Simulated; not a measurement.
HfSiO₄ in space group I4_1/amd (No. 141; Hf on 4a, Si on 4b, O on 16h) under volume change, PBEsol in a plane-wave PAW code, shape and atoms relaxed at each volume.

```json
[
 {"V (Å³/atom)": "9.806", "E − E(relaxed) (meV/atom)": "74.0", "P (GPa)": "26.70", "gap on the k-mesh (eV)": "5.84"},
 {"V (Å³/atom)": "10.129", "E − E(relaxed) (meV/atom)": "31.0", "P (GPa)": "16.27", "gap on the k-mesh (eV)": "5.69"},
 {"V (Å³/atom)": "10.452", "E − E(relaxed) (meV/atom)": "…", "P (GPa)": "…", "gap on the k-mesh (eV)": "…"},
 {"V (Å³/atom)": "10.775", "E − E(relaxed) (meV/atom)": "0.0", "P (GPa)": "0.00", "gap on the k-mesh (eV)": "5.39"},
 {"V (Å³/atom)": "11.099", "E − E(relaxed) (meV/atom)": "6.5", "P (GPa)": "-6.21", "gap on the k-mesh (eV)": "5.24"},
 {"V (Å³/atom)": "11.422", "E − E(relaxed) (meV/atom)": "24.3", "P (GPa)": "-11.32", "gap on the k-mesh (eV)": "5.09"},
 {"V (Å³/atom)": "11.745", "E − E(relaxed) (meV/atom)": "…", "P (GPa)": "…", "gap on the k-mesh (eV)": "…"}
]
```

### Question
Fill in the missing entries.

### Answer

- 11.745, E − E(relaxed) (meV/atom): 51.5
- 11.745, P (GPa): -15.43
- 11.745, gap on the k-mesh (eV): 4.94
- 10.452, E − E(relaxed) (meV/atom): 7.3
- 10.452, P (GPa): 7.44
- 10.452, gap on the k-mesh (eV): 5.54

### Question
What does a third-order Birch–Murnaghan fit give for V₀, B₀ and B′?

### Answer
V₀ = 10.78 Å³/atom, B₀ = 224 GPa, B′ = 5.0.

### Question
How does the gap respond to pressure near equilibrium?

### Answer
dE_g/d ln V ≈ -5.0 eV, so dE_g/dP = −(dE_g/d ln V)/B₀ ≈ 22 meV/GPa (for the gap sampled on this mesh).

Symmetry was held in the PBEsol relaxation. No spin polarisation was allowed. Spin–orbit coupling is left out wherever it is not named.

Potentials: the earlier of the program's two PAW sets. The files were generated under PBE; for other functionals the program regenerates the frozen cores, and for LDA and PBEsol the local potential too.
